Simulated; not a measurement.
Monolayer FSi (capped honeycomb (chair)-type, P-3m1 in the vacuum cell, 4 atoms) under equal strain ε along x and y, atoms relaxed, the unnamed program at the r²SCAN+D4 level (PAW). Strained cells keep size and symmetry, so the layer's own chair buckling can relax but rippling over longer periods is not allowed; words on stability below refer to the unstrained layer.

| ε (%) | tension xx (N/m) | gap on the k-mesh (eV) |
|---|---|---|
| -4 | -3.18 | 0.45 |
| -2 | ? | ? |
| 0 | -0.01 | 0.81 |
| 2 | 1.22 | 0.89 |
| 4 | 2.19 | 0.91 |

Problem. Fit the shown tensions and predict the withheld one.

Solution. A parabola gives σ = -0.01 + 67.2ε + (-305)ε² N/m, whose slope estimates C11 + C12. At ε = -0.02 that is -1.48 N/m. The run itself gave -1.48 N/m.

Problem. Do the same for the gap, with a straight line.

Solution. E_g = 0.74 + (5.97)ε eV gives 0.62 eV. The run gave 0.67 eV.

The layer was typed in or built on a layer type; whether it exists free-standing was not checked. The cell was relaxed with r²SCAN+D4 under the symmetry of its start; whether a distortion lowers the energy is not shown.

Potentials: the later of the program's two PAW sets.
